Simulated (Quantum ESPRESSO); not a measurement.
Space group I4/mmm (No. 139); a = b = 3.5818 Å, c = 6.7459 Å, α = β = γ = 90.00°

| atom | site | symmetry | x | y | z |
|---|---|---|---|---|---|
| O | 4e | 4mm | 0.0000 | 0.0000 | 0.3899 |
| Sr | 2a | 4/mmm | 0.0000 | 0.0000 | 0.0000 |
(The calculation used a cell of 3 atoms; values per cell refer to that cell.)

The PBEsol cell relaxed from Materials Project entry mp-2697 was given an isotropic strain of +2 % on all lattice vectors, and the atoms were relaxed again.

**Question.** What does PBEsol (Quantum ESPRESSO, PseudoDojo norm-conserving, 84 Ry, without SOC) give for the electronic structure near the Fermi level?

**Answer.** The PBEsol gap is direct, 2.78 eV at Z.
